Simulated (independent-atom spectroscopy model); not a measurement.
X-ray reflectivity of AlN / Al₂O₃

Calculated: specular X-ray reflectivity by Parratt recursion with Névot-Croce roughness and Henke factors; no beam divergence or background; θ is the grazing angle of incidence, not 2θ. Photon energy 6930.3 eV; layers from the top.

```csv
layer,density (g/cm³),thickness (nm),roughness of its top (nm)
AlN,2.82,21,0.29
Al₂O₃,3.95,substrate,0.73
```

```
θ (°)  log₁₀ R
  0.1    -0.01
 0.15    -0.01
  0.2    -0.01
 0.25    -0.03
  0.3    -0.10
 0.35    -0.66
  0.4    -1.22
 0.45    -2.38
  0.5    -2.10
 0.55    -1.94
  0.6    -2.23
 0.65    -2.89
  0.7    -2.96
 0.75    -2.67
  0.8    -2.74
 0.85    -3.13
  0.9    -3.58
 0.95    -3.33
    1    -3.20
 1.05    -3.35
  1.1    -3.75
 1.15    -3.93
  1.2    -3.71
 1.25    -3.66
  1.3    -3.85
 1.35    -4.18
  1.4    -4.22
 1.45    -4.05
  1.5    -4.06
 1.55    -4.26
  1.6    -4.51
 1.65    -4.48
  1.7    -4.38
 1.75    -4.42
  1.8    -4.61
 1.85    -4.77
  1.9    -4.74
 1.95    -4.68
    2    -4.75
 2.05    -4.91
```

The reflectivity stays below one half from 0.35° on. Away from its ends the grid shows 7 minima deeper than 0.02 in log₁₀ R, and log₁₀ R is -4.9 at 2.05°.
